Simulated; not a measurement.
## S started on a C site in diamond, 64 atoms, charge +2

These are results of DFT, PBEsol, PAW, plane waves, not measurements.

Command:

```sh
dft run in.yaml --threads 2 --pin off --max-ram 30400MiB --runs-dir r --events-out ev --progress --plain --backend cuda --devices 0, --max-vram 18GiB
```

The input less its lattice and atoms:

```yaml
crystal:
  symmetry: { detect: false }
kpoints:
  mp_grid: { grid: [1, 1, 1], shift: [0.25, 0.25, 0.25] }
hamiltonian:
  xc: pbesol
total_charge: 2
scf:
  occupations: { method: fermi_dirac, width: 0.01 }
relax:
  f_tol: 0.03
  max_steps: 80
  escape_saddle: false
  adjacent_minimum: "off"
output:
  forces: true
  eigenvalues: true
  populations: true
  charged_corrections: { epsilon: 5.7 }
```

Start:

```
C S
1.0
     7.10761    0.00000    0.00000
     0.00000    7.10761    0.00000
     0.00000    0.00000    7.10761
C S
63 1
Direct
  0.00364 0.00275 0.99973
  0.99847 0.99735 0.50293
  0.00425 0.50404 0.99779
  0.00232 0.49794 0.50523
  0.50170 0.00339 0.99937
  0.50054 0.00124 0.50307
  0.49697 0.50337 0.00252
  0.12467 0.12665 0.13017
  0.12322 0.12793 0.62663
  0.12580 0.62689 0.12726
  0.12217 0.61820 0.62387
  0.62593 0.12678 0.12470
  0.62760 0.12360 0.62481
  0.62549 0.62380 0.12304
  0.62538 0.62834 0.62711
  0.25367 0.25285 0.00634
  0.24852 0.25152 0.50484
  0.25058 0.75562 0.00422
  0.26041 0.74867 0.50275
  0.75170 0.24598 0.00019
  0.75173 0.24703 0.49847
  0.74731 0.74790 0.00348
  0.75526 0.75073 0.49921
  0.37602 0.37611 0.12347
  0.37678 0.37982 0.62053
  0.37083 0.87166 0.12294
  0.37361 0.86963 0.62388
  0.87899 0.37730 0.12850
  0.87180 0.37627 0.62589
  0.87909 0.87880 0.12139
  0.87547 0.87369 0.62808
  0.24783 0.00064 0.25354
  0.24663 0.00324 0.75173
  0.25054 0.49868 0.24760
  0.25092 0.49453 0.75656
  0.75236 0.99717 0.24896
  0.75021 0.99313 0.75680
  0.75037 0.50092 0.25064
  0.75299 0.49997 0.75335
  0.37653 0.12069 0.37650
  0.37158 0.12074 0.87354
  0.37283 0.62850 0.37459
  0.37385 0.62754 0.87632
  0.87328 0.12092 0.37941
  0.87381 0.12273 0.87697
  0.87650 0.62885 0.37152
  0.88064 0.62550 0.87315
  0.00621 0.25197 0.25625
  0.99826 0.24742 0.75087
  0.99996 0.74458 0.24731
  0.00629 0.75071 0.74671
  0.49929 0.25235 0.25184
  0.50199 0.25083 0.75122
  0.49811 0.74743 0.25025
  0.49904 0.74812 0.75088
  0.12373 0.37777 0.36944
  0.12699 0.37197 0.87480
  0.12719 0.87283 0.37415
  0.12973 0.87675 0.87813
  0.62928 0.37586 0.37645
  0.62196 0.37109 0.87387
  0.62588 0.87756 0.37608
  0.62445 0.87033 0.87609
  0.49868 0.49734 0.50170
```

Steps:

```
 step  energy less the first (eV)  largest force component (eV/Å)
start                       0.000                           8.471
    1                      -3.220                           4.301
    2                      -4.351                           0.144
    3                      -4.357                           0.022
```

A structure on the way, about -4.35 eV from the start:

```
C S
1.0
     7.10761    0.00000    0.00000
     0.00000    7.10761    0.00000
     0.00000    0.00000    7.10761
C S
63 1
Cartesian
  0.0042 7.1048 0.0063
  0.0052 7.1044 3.5578
  0.0050 3.5495 0.0056
  0.0055 3.5523 3.5596
  3.5571 7.1056 0.0056
  3.5588 7.1048 3.5591
  3.5589 3.5516 0.0059
  0.8933 0.8861 0.8954
  0.8835 0.8768 4.4542
  0.8825 4.4463 0.8846
  0.8863 4.4420 4.4507
  4.4523 0.8765 0.8837
  4.4498 0.8782 4.4505
  4.4495 4.4422 0.8873
  4.5377 4.5302 4.5380
  1.7776 1.7690 0.0081
  1.7540 1.7466 3.5509
  1.7776 5.3331 0.0047
  1.7570 5.3534 3.5674
  5.3384 1.7706 0.0045
  5.3612 1.7484 3.5655
  5.3396 5.3309 0.0098
  5.3623 5.3562 3.5529
  2.6697 2.6625 0.8850
  2.5851 2.5774 4.5325
  2.6681 6.2276 0.8840
  2.6699 6.2261 4.4506
  6.2342 2.6616 0.8856
  6.2341 2.6643 4.4506
  6.2266 6.2195 0.8957
  6.2372 6.2299 4.4562
  1.7766 7.1052 1.7790
  1.7777 7.1035 5.3403
  1.7535 3.5432 1.7548
  1.7573 3.5589 5.3620
  5.3387 7.1033 1.7783
  5.3399 7.1070 5.3413
  5.3604 3.5579 1.7580
  5.3634 3.5465 5.3639
  2.6683 0.8766 2.6699
  2.6681 0.8762 6.2345
  2.5864 4.5233 2.5845
  2.6701 4.4436 6.2343
  6.2353 0.8773 2.6687
  6.2260 0.8872 6.2285
  6.2333 4.4436 2.6720
  6.2368 4.4477 6.2375
  0.0049 1.7705 1.7795
  0.0024 1.7708 5.3415
  0.0022 5.3321 1.7801
  0.0079 5.3323 5.3410
  3.5495 1.7474 1.7549
  3.5666 1.7489 5.3621
  3.5646 5.3535 1.7564
  3.5525 5.3566 5.3646
  0.8833 2.6624 2.6706
  0.8845 2.6607 6.2371
  0.8838 6.2272 2.6704
  0.8939 6.2200 6.2280
  4.5296 2.5779 2.5873
  4.4493 2.6635 6.2339
  4.4497 6.2276 2.6709
  4.4538 6.2289 6.2387
  3.5602 3.5540 3.5643
```

End:

```
C S
1.0
     7.10761    0.00000    0.00000
     0.00000    7.10761    0.00000
     0.00000    0.00000    7.10761
C S
63 1
Direct
  0.00060 0.99963 0.00077
  0.00067 0.99966 0.50048
  0.00069 0.49931 0.00084
  0.00061 0.49958 0.50077
  0.50033 0.99970 0.00086
  0.50060 0.99966 0.50079
  0.50059 0.49961 0.00085
  0.12563 0.12463 0.12579
  0.12418 0.12322 0.62664
  0.12419 0.62549 0.12437
  0.12464 0.62502 0.62622
  0.62648 0.12323 0.12440
  0.62606 0.12366 0.62626
  0.62606 0.62508 0.12484
  0.63901 0.63803 0.63923
  0.24993 0.24893 0.00079
  0.24662 0.24566 0.49944
  0.25014 0.75013 0.00058
  0.24678 0.75339 0.50150
  0.75111 0.24917 0.00057
  0.75441 0.24573 0.50151
  0.75128 0.75026 0.00133
  0.75483 0.75384 0.50014
  0.37542 0.37444 0.12447
  0.36338 0.36238 0.63785
  0.37542 0.87644 0.12435
  0.37574 0.87611 0.62622
  0.87744 0.37446 0.12435
  0.87708 0.37475 0.62624
  0.87607 0.87509 0.12607
  0.87784 0.87686 0.62694
  0.24993 0.99962 0.25011
  0.25014 0.99940 0.75127
  0.24662 0.49828 0.24679
  0.24677 0.50029 0.75460
  0.75111 0.99939 0.25034
  0.75127 0.00013 0.75145
  0.75443 0.50032 0.24694
  0.75482 0.49896 0.75502
  0.37541 0.12331 0.37562
  0.37542 0.12318 0.87760
  0.36335 0.63665 0.36351
  0.37572 0.62506 0.87731
  0.87742 0.12318 0.37563
  0.87605 0.12491 0.87624
  0.87711 0.62506 0.37592
  0.87785 0.62577 0.87801
  0.00061 0.24893 0.25011
  0.00035 0.24915 0.75126
  0.00036 0.75009 0.25031
  0.00113 0.75027 0.75143
  0.49924 0.24566 0.24683
  0.50130 0.24577 0.75462
  0.50130 0.75346 0.24692
  0.49994 0.75382 0.75501
  0.12429 0.37444 0.37558
  0.12417 0.37441 0.87757
  0.12420 0.87638 0.37560
  0.12589 0.87508 0.87623
  0.63763 0.36231 0.36356
  0.62604 0.37475 0.87732
  0.62607 0.87615 0.37594
  0.62677 0.87682 0.87802
  0.50130 0.50035 0.50150
```

Self-consistency was reached.

Time: 17 s of wall time on one NVIDIA H100 with 2 processor threads, on a host shared with other runs; peak host memory 1.2 GiB.

Q: How much energy did the relaxation gain, and which atom moved most?

A: 4.36 eV in 3 steps, from a start with small random displacements; atom 25 (C) moved 0.20 Å, the median atom 0.04 Å (drift of the whole cell removed).

The one k point has no symmetry partners, which can distort the end along one axis.
